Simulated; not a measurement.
Co2Li3Nb3O12:
```xyz
20
Lattice="5.0637 0.0000 0.0000 2.4429 2.0459 -8.4521 2.4961 4.8442 0.0000" Properties=species:S:1:pos:R:3 pbc="T T T"
Co     7.5068     5.4085    -3.4350
Co     5.0234     3.3351    -4.1664
Li     4.9646     3.9974    -7.4209
Li     4.9993     3.6978    -1.2707
Li     2.4244     2.2910    -5.3561
Nb     2.4789     1.7249    -2.0957
Nb     7.3970     5.0973    -6.2759
Nb     4.9135     6.8551    -8.3543
O      4.1223     2.5214    -2.6459
O      9.1365     5.9585    -6.8128
O      6.4988     2.1345    -3.6550
O      6.5236     5.5881    -7.8959
O      3.4221     0.7842    -0.4903
O      3.4503     4.2808    -4.5817
O      1.8265     3.0379    -0.9609
O      4.4100     1.7344    -5.1379
O      5.7746     4.7509    -3.1444
O      3.1097     3.3860    -7.2732
O      3.4386     5.2038    -1.6198
O      5.9910     3.9330    -5.6807
```
The run is spin-polarised.

This is the PBE-relaxed structure.

All from PBE in a plane-wave PAW code, unless another level is named. Estimate the Bader charges.

Co +1.42 to +1.48, Li +0.90, Nb +2.70 to +2.75, O -1.23 to -1.02 e.

Space group P1. The start of the workflow was typed in or built on a structure type; neither database checked (COD, Materials Project) lists it. Its standing as an ambient phase is unchecked. The cell was relaxed with PBE under the symmetry of its start; its stability against distortions is not shown here. Magnetic state: ferromagnetic with unequal Co sites (Bader moments 2.73 and 0.31 μB), chosen from 2 collinear starts compared on coarse meshes (ties went to the first, and starts can fall back to one state), not a proven ground state. No Hubbard U is applied.

Potentials: the later of the program's two PAW sets.
